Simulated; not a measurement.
WC-type AcSe

Method: PBEsol, scalar-relativistic; no spin polarisation; PAW, 600 eV, 8×8×8 k-mesh, Gaussian smearing of 0.05 eV. The datasets are the program's generated set soft_2.

```cif
data_structure
_symmetry_space_group_name_H-M 'P-6m2'
_symmetry_Int_Tables_number 187
_cell_length_a 4.1546
_cell_length_b 4.1546
_cell_length_c 4.1102
_cell_angle_alpha 90.000
_cell_angle_beta 90.000
_cell_angle_gamma 120.000
_cell_volume 61.44
loop_
_atom_site_label
_atom_site_type_symbol
_atom_site_symmetry_multiplicity
_atom_site_Wyckoff_symbol
_atom_site_fract_x
_atom_site_fract_y
_atom_site_fract_z
_atom_site_occupancy
Ac1 Ac 1 a 0.00000 0.00000 0.00000 1
Se1 Se 1 f 0.66667 0.33333 0.50000 1
```

The start was a prototype's sites filled with these elements, not a measured cell.

Q: Which orbitals carry the states at the Fermi level, and how many states are there?

A: Within 0.1 eV of it: Ac 6d 77 %, Ac 7s 9 % (shares among the projected shells). The density of states at the Fermi level is about 2.3 states/eV per cell, averaged over 0.3 eV.

Density of states (tetrahedra, averaged over 0.4 eV; states/eV per cell of 2 atoms; energy in eV from the Fermi level; projections on Löwdin-orthogonalised atomic orbitals, summed over sites):

```csv
E,total,Ac 5f,Ac 6d,Se 4p,Ac 7s,Se 4s
-5.65,0.0,0.0,0.0,0.0,0.0,0.0
-5.25,0.3,0.0,0.0,0.2,0.0,0.0
-4.85,2.4,0.1,0.6,1.4,0.2,0.0
-4.45,2.0,0.1,0.4,1.2,0.2,0.0
-4.05,1.8,0.1,0.4,1.1,0.1,0.0
-3.65,3.0,0.1,0.6,2.1,0.0,0.0
-3.25,4.0,0.2,0.6,3.0,0.0,0.0
-2.85,1.5,0.1,0.2,1.2,0.0,0.0
-2.45,0.0,0.0,0.0,0.0,0.0,0.0
-2.05,0.0,0.0,0.0,0.0,0.0,0.0
-1.65,0.0,0.0,0.0,0.0,0.0,0.0
-1.25,0.1,0.0,0.0,0.0,0.0,0.0
-0.85,0.3,0.0,0.3,0.0,0.0,0.0
-0.45,0.9,0.0,0.7,0.0,0.0,0.0
-0.05,2.0,0.1,1.5,0.1,0.2,0.0
0.35,1.3,0.1,0.9,0.1,0.1,0.0
0.75,0.6,0.1,0.4,0.0,0.1,0.0
1.15,1.0,0.3,0.5,0.1,0.1,0.0
1.55,1.6,0.3,1.0,0.1,0.1,0.0
1.95,2.7,0.6,1.6,0.1,0.1,0.1
2.35,2.8,0.7,1.5,0.1,0.2,0.1
2.75,2.6,0.8,1.2,0.1,0.1,0.1
3.15,3.0,1.1,1.2,0.2,0.2,0.1
3.55,3.1,1.6,0.9,0.1,0.1,0.0
3.95,3.4,2.0,0.9,0.2,0.1,0.1
4.35,4.3,2.8,0.9,0.2,0.0,0.1
4.75,5.3,3.9,1.0,0.2,0.1,0.1
5.15,8.9,7.2,1.0,0.1,0.2,0.2
5.55,8.3,6.2,1.3,0.3,0.1,0.1
```

With 37 valence electrons in the calculation's cell and no magnetic order, the bands, two electrons each, can't all be full or empty: band theory demands a metal. A formal count (Ac³⁺, Se²⁻) leaves 1 electron a formula unit beyond the anions' closed shells. It goes into the bands above the anion p states, which fits the metal found.

These numbers lack spin–orbit coupling. Spin polarisation wasn't tried.

A run of the PBEsol single point behind this (2 atoms in its input) needed 17 s (wall time) on 4 threads of Arm Neoverse V2. Command: `dft run input.yaml --threads 4 --pin off --max-ram 4096MiB --backend cpu --events-out ev --progress --plain --runs-dir out`. The host was shared, so the time is rough. The program was a development build.
